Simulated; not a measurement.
hypothetical PtSe2 (2H-MoS2 type, space group P6_3/mmc)

```
CELL_PARAMETERS angstrom
      3.59114     0.00000     0.00000
     -1.79557     3.11002     0.00000
      0.00000     0.00000    11.25123
ATOMIC_POSITIONS crystal
  Pt 0.33333 0.66667 0.25000
  Pt 0.66667 0.33333 0.75000
  Se 0.33333 0.66667 0.61744
  Se 0.66667 0.33333 0.11744
  Se 0.66667 0.33333 0.38256
  Se 0.33333 0.66667 0.88256
```

The slice is a (0001) plane (indices of the conventional cell) through the point (0.667, 0.333, 0.383) (fractional), spanned by u = [110] and v = [1 -1 0] in vectors of this cell: u (3.59 Å) and v (6.22 Å, at 90° to u). It covers one period; positions are fractions (u, v).

Calculation: r2SCAN+rVV10 (plane waves to 500 eV, PAW, scalar-relativistic). k mesh 15×15×4. Near the nuclei the fields are pseudised (PAW); where an atom keeps semicore shells as valence, they peak there. PtSe2 is run without spin polarisation. PtSe2 was placed on the 2H-MoS2 prototype; in this space group it isn't among the measured cells at hand, so it is a hypothetical phase, unless it forms under other conditions; the measured ambient cells at hand have space group No. 164. PtSe2 was relaxed with its symmetry unable to fall. Spin-orbit coupling is left out, though Pt is heavy.

Q: Predict the map of the electrostatic potential energy of an electron, from the cell's mean on the slice.

A: 
```
|xxxxxxxxxx  --##%%@@%%##--  xxxxxxxx|
|xxxxxxxxxx  ++##@@@@@@##++  xxxxxxxx|
|xxxxxxxxxx::**%%@@@@@@%%**::xxxxxxxx|
|xxxxxxxx  ++##@@@@@@@@@@##++  xxxxxx|
|xxxx  ..==##%%@@@@@@@@@@%%##==..  xx|
|::--==++##%%@@@@@@@@@@@@@@%%##++==--|
|****####%%@@@@@@@@@@@@@@@@@@%%####**|
|######%%%%@@@@%%%%%%%%%%@@@@%%%%####|
|####%%%%%%%%%%##******##%%%%%%%%%%##|
|####%%%%####++==--::--==++####%%%%##|
|########**==..  xxxxxx  ..==**######|
|######**==  xxxxxxxxxxxxxx  ==**####|
|%%####++::xxxxxxxxxxxxxxxxxx::++####|
|%%%%##==  xxxxxxxxxxxxxxxxxx  ==##%%|
|%%%%##--  xxxxxxxxxxxxxxxxxx  --##%%|
|%%%%##--xxxxxxxxxxxxxxxxxxxxxx--##%%|
|@@%%##--  xxxxxxxxxxxxxxxxxx  --##%%|
|@@@@##++  xxxxxxxxxxxxxxxxxx  ++##@@|
|@@@@%%**::xxxxxxxxxxxxxxxxxx::**%%@@|
|@@@@@@##++  xxxxxxxxxxxxxx  ++##@@@@|
|@@@@@@%%##==..  xxxxxx  ..==##%%@@@@|
|@@@@@@@@%%##++==--::--==++##%%@@@@@@|
|@@@@@@@@@@%%####******####%%@@@@@@@@|
|%%%%%%@@@@%%%%##########%%%%@@@@%%%%|
|****##%%%%%%%%%%######%%%%%%%%%%##**|
|::--==++####%%%%######%%%%####++==--|
|xxxx  ..==**##############**==..  xx|
|xxxxxxxx  ==**##########**==  xxxxxx|
|xxxxxxxxxx::++####%%####++::xxxxxxxx|
|xxxxxxxxxx  ==##%%%%%%##==  xxxxxxxx|
|xxxxxxxxxx  --##%%%%%%##--  xxxxxxxx|
|xxxxxxxxxxxx--##%%%%%%##--xxxxxxxxxx|
```
Scale: ten equal steps from 0.00 (start of ' ') to 8.29 (end of '@'), in the order ' .:-=+*#%@'. Values: electrostatic potential energy of an electron, from the cell's mean, in eV. The map has 18 points along u (two characters each, u = 0 at the left) and 32 along v (v = 0 in the bottom row). Points within 1 Å of a nucleus are blanked (x), as the pseudised field means little there. Values under 0 eV are set to 0. The zero, the cell's mean, hangs on the PAW cores.
